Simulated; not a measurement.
# Data sheet: TiSi2 (DFT)

TiSi2:
```
TiSi2
1.0
    1.77313    -6.78185     0.00000
    1.77313     6.78185     0.00000
    0.00000     0.00000     3.57945
Ti Si
2 4
Direct
  0.89686   0.10314   0.75000
  0.10314   0.89686   0.25000
  0.55920   0.44080   0.75000
  0.44080   0.55920   0.25000
  0.24970   0.75030   0.75000
  0.75030   0.24970   0.25000
```

Space group Cmcm (No. 63); conventional cell a = 3.5463 Å, b = 13.5637 Å, c = 3.5794 Å, α = β = γ = 90.00°.

Method: DFT-PBE with PAW potentials. The cell and atoms are relaxed at this level. Other levels are named where they apply.

**Cell and energy**

Volume per atom: 14.35 Å³
Density: 4.01 g/cm³
Formation energy from the elements (no fitted shifts): -0.56 eV/atom

**Electronic structure**

- Electronic character: metallic (no gap)
- Density of states at the Fermi level: 0.24 states/eV per atom (mean over ±0.08 eV)

**Mechanics**

* **Bulk modulus (Birch–Murnaghan fit)**: 1260 kbar
* **Pressure derivative B′**: 4.3
* **Elastic constants (relaxed ions, GPa)**: C11 = 264, C22 = 191, C33 = 301, C12 = 61.7, C13 = 101, C23 = 59.3, C44 = 119, C55 = 134, C66 = 110
* **Mechanical stability**: stable (all eigenvalues of C positive)
* **Hill bulk and shear moduli**: 130 and 106 GPa
* **Young's modulus**: 250 GPa
* **Poisson's ratio**: 0.18
* **Debye temperature from the elastic constants**: 693 K

**Phonons**

- Highest zone-centre frequency = 453 cm⁻¹
- Zone-centre stability = no imaginary mode at Γ

**Charges**

* **Bader charges**: Ti +1.16, Si -0.72 to -0.44 e

The cell was relaxed with PBE under the symmetry of its start. The run is not spin-polarised. As this level gives no gap, shear constants depend on the k-mesh and smearing (Fermi–Dirac, 0.1 eV here). As this level gives no gap, phonon frequencies hold no LO–TO term and depend on the k-mesh and smearing (Fermi–Dirac, 0.1 eV here). The references are the lowest solids computed at this level, not always the standard phases.

Potentials: the later of the program's two PAW sets.
